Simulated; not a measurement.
NbO$_{2}$ in space group R-3m (No. 166; Nb on 3a, O on 6c), PBE (plane waves, PAW), all energies at zero smearing, with the estimated change up to a 700 eV cutoff added, with one set of potentials and settings (totals compare only within such a set). Cell of 3 atoms (1 Nb, 2 O): -5689.010 eV.

| element | reference phase | E (eV/atom) |
|---|---|---|
| Nb | Im-3m, 1 atoms in the cell | -4552.2836 |
| O | C2/m, 4 atoms in the cell, spin-polarised | -565.0000 |

Formation energy per atom, worked out: (-5689.010 − 1×(-4552.2836) − 2×(-565.0000))/3 = -2.242 eV/atom (-216 kJ per mol of atoms), at 0 K, without zero-point energy or fitted corrections.

A made-up cell: these elements were put on the sites of a structure type; neither database checked (COD, Materials Project) lists it. COD files the formula under space group No. 88, so this cell is another polymorph or a model. Whether it is the stable phase at ambient conditions was not checked. The PBE relaxation kept the symmetry of its start; its stability against distortions is not shown here. The run is not spin-polarised. A crystal of weakly bound layers computed without a dispersion correction: the cell and the soft elastic constants depend strongly on that. The references are the lowest solids computed at this level, not always the standard phases (solids in place of the gases).

Potentials: the later of the program's two PAW sets.
